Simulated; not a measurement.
Energy ranking of SrHgN structures

Theory: DFT PBE, scalar-relativistic, plane waves, PAW. All cells share a 420 eV cutoff and Γ-centred k meshes spaced at most about 0.3 Å⁻¹ (about 0.25 or finer for metals, 2π included). No spin polarisation.

The zero of energy is the elements' standard structures at the same level (N₂ as a molecule); no fitted shifts are applied. The references include crystalline Hg.

All energies are static (0 K, no zero-point motion). Only the structures computed here compete, so a lower one can exist. These runs have no spin–orbit coupling, which can matter for Hg. In P4/mmm at 22.0 Å³/atom, P-6m2, P4/mmm at 39.7 Å³/atom, P4/mmm at 25.0 Å³/atom an odd number of electrons in the primitive cell allows no gap without spin; a larger cell or a magnetic state could open one. A magnetic state wasn't ruled out in cells without spin, among them P4/mmm at 22.0 Å³/atom, P-6m2, P4/mmm at 39.7 Å³/atom, P4/mmm at 25.0 Å³/atom.

Invented guesses were relaxed alike, and ends that match in structure were merged. ΔE counts from the first row. Coordination counts N atoms around Hg and Sr (those within 1.25 times the shortest such distance or 1.15 times the sum of covalent radii; the shortest distance is added where it is long for a bond). The ends were matched against large subsets of the Crystallography Open Database and the Materials Project, so a missing match doesn't prove that a structure is unreported.

```csv
#,reached from,type and space group,atoms,Å³/atom,coordination,ΔE (meV/atom),gap on mesh (eV),in databases
1,"LaOF type (P4/nmm), changed on relaxing",P4/mmm (No. 123),3,22.0,"Sr 4, Hg 2",0,0.00,no match
2,TbCuSi type (P-6m2),P-6m2 (No. 187),3,21.3,"Sr 6 from 3.2 Å, Hg 3 from 2.4 Å",435,0.00,no match
3,"TbCoC type (Pmmm), changed on relaxing",P4/mmm (No. 123),3,39.7,"Sr 2, Hg 8 from 4.3 Å",835,0.00,no match
4,random cell,P4/mmm (No. 123),3,25.0,"Sr 8 from 4.0 Å, Hg 4 from 2.4 Å",1309,0.00,no match
```

The lowest: Space group P4/mmm (No. 123), tetragonal, a = 3.783 Å, c = 4.618 Å. Sr is surrounded by 4 N at 2.68 Å, 8 Hg at 3.53 Å and 4 Sr at 3.78 Å; around Hg lie 2 N at 2.31 Å and 8 Sr at 3.53 Å; N has 2 Hg at 2.31 Å and 4 Sr at 2.68 Å. Its energy over the elements is −0.12 eV/atom. A negative formation energy is needed for stability but isn't enough: competing phases decide. An observed structure of this formula, if there is one, may be missing.

```cif
data_structure
_symmetry_space_group_name_H-M 'P4/mmm'
_symmetry_Int_Tables_number 123
_cell_length_a 3.7834
_cell_length_b 3.7834
_cell_length_c 4.6183
_cell_angle_alpha 90.000
_cell_angle_beta 90.000
_cell_angle_gamma 90.000
_cell_volume 66.11
loop_
_atom_site_label
_atom_site_type_symbol
_atom_site_symmetry_multiplicity
_atom_site_Wyckoff_symbol
_atom_site_fract_x
_atom_site_fract_y
_atom_site_fract_z
_atom_site_occupancy
Sr1 Sr 1 d 0.50000 0.50000 0.50000 1
Hg1 Hg 1 a 0.00000 0.00000 0.00000 1
N1 N 1 b 0.00000 0.00000 0.50000 1
```

The second: Space group P-6m2 (No. 187), hexagonal, a = 4.191 Å, c = 4.202 Å. Sr has 6 N at 3.20 Å, 6 Hg at 3.20 Å and 8 Sr at 4.19–4.20 Å; around Hg lie 3 N at 2.42 Å and 6 Sr at 3.20 Å; around N lie 3 Hg at 2.42 Å and 6 Sr at 3.20 Å. Counting N atoms around Hg and Sr, the first has Sr 4, Hg 2 and the second has Sr 6 from 3.2 Å, Hg 3 from 2.4 Å. Cells relaxed within their symmetry can be saddle points. Some structure types and database cells were kept out of the candidates from the start, so a known form may be missing.
